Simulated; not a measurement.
# AcSi₂ in the fluorite structure

Level of theory: DFT, LDA, scalar-relativistic, no spin polarisation; plane waves to 600 eV with PAW datasets, 8×8×8 k-mesh, Gaussian smearing of 0.05 eV; PAW files: the program's generated set soft_2.

```xyz
3
Lattice="0.0000 3.5074 3.5074 3.5074 0.0000 3.5074 3.5074 3.5074 0.0000" Properties=species:S:1:pos:R:3 pbc="T T T"
Ac    0.0000    0.0000    0.0000
Si    1.7537    1.7537    1.7537
Si    5.2611    5.2611    5.2611
```

The structure was built from a prototype; whether the compound forms in it isn't claimed.

The cell above was scaled in volume, its shape and atoms being fixed by the lattice's symmetry. Energies are counted from the cell above.

```
V (Å³/atom)  ΔE (meV/atom)  P (GPa)
      27.61            7.4      2.1
      28.19            1.8      1.0
      28.77            0.0      0.0
      29.34            1.7     -0.9
      29.92            6.5     -1.7
```

Q: What do the points give for the equilibrium volume, the bulk modulus and its pressure derivative (third-order Birch–Murnaghan)?

A: V0 = 28.76 Å³/atom, B0 = 48 GPa, B0′ = 3.9.

B0·V0 = 48.4 GPa × 28.76 Å³ = 8.69 eV/atom sets the scale: near the minimum ΔE ≈ ½ B0 V0 x², with x = V/V0 − 1, and a pressure of 0.5 GPa squeezes the volume by about 1 %. At the ends of the curve: x = −4.0 % predicts 6.9 meV/atom and the run gives 7.4; x = +4.0 % predicts 7.0 meV/atom and the run gives 6.5. The lopsidedness is anharmonic: atoms resist being pushed together more than being pulled apart.

Spin–orbit coupling, which matters for such heavy elements, is left out. The cell is a metal with an odd number of electrons, and spin polarisation wasn't tried.

Cost: 5 of the runs behind this (LDA single point; inputs of 3 atoms) needed 2.5 to 12 s of wall time each (median 2.9 s), on 4 threads (processor not recorded). The program was a development build.
